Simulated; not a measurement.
Data:

AlN in space group Pm-3n (No. 223; Al on 6d, N on 6c), a = b = c = 5.3284 Å, α = β = γ = 90.00°.

This is the r²SCAN-relaxed structure.

Problem. All from DFT-r²SCAN with PAW potentials, unless another level is named. Give the Bader charges.

Solution. Al +2.49, N -2.49 e.

The start of the workflow was typed in or built on a structure type; neither database checked (COD, Materials Project) lists it. It is not the phase usual at ambient conditions (wurtzite, space group No. 186). The cell was relaxed with r²SCAN under the symmetry of its start; whether a distortion lowers the energy is not shown.

Potentials: the earlier of the program's two PAW sets. The files were generated under PBE; for other functionals the program regenerates the frozen cores, and for LDA and PBEsol the local potential too.
